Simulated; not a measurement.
# How far is this Al3C2 from the hull?

Theory: DFT PBE, scalar-relativistic, plane waves, PAW. All cells share a 420 eV cutoff and Γ-centred k meshes spaced at most about 0.3 Å⁻¹ (about 0.25 or finer for metals, 2π included). No spin polarisation.

Energies over the elements count from the elements' standard structures at the same level, with no fitted energy shifts.

Temperature and zero-point effects are left out. The reference form of C is held partly by dispersion forces, which this level lacks.

The competitors are the elements and 1 reference phase of this chemical system (from databases or known types: Al4C3), relaxed at the same level; other known phases may be missing.

The candidate was reached from: B3Ru2 type (P6_3/mmc).

```xyz
10
Lattice="3.0610 0.0000 0.0000 -1.5305 2.6509 0.0000 0.0000 0.0000 14.4633" Properties=species:S:1:pos:R:3 pbc="T T T"
Al    0.0000    1.7672   13.2666
Al    1.5305    0.8836    6.0349
Al    0.0000    1.7672    8.4283
Al    1.5305    0.8836    1.1967
Al    0.0000    1.7672   10.8474
Al    1.5305    0.8836    3.6158
C     0.0000    1.7672    2.2910
C     1.5305    0.8836    9.5226
C     0.0000    1.7672    4.9407
C     1.5305    0.8836   12.1723
```

Question: Where does it stand against these competitors?

Answer: Not stable. Its formation energy is 0.525 eV/atom. The lowest competing mixture at this composition is this:

```csv
phase,space group,source,share of atoms,ΔE_f (eV/atom)
Al,-,element,0.0667,0.000
Al4C3,R-3m (No. 166),COD,0.9333,-0.089
```

The mixture lies at -0.083 eV/atom, and the candidate lies 0.61 eV/atom above it. The candidate matches no cell in the subsets of the Crystallography Open Database and the Materials Project at hand. A phase this far over the hull is unlikely to be made.
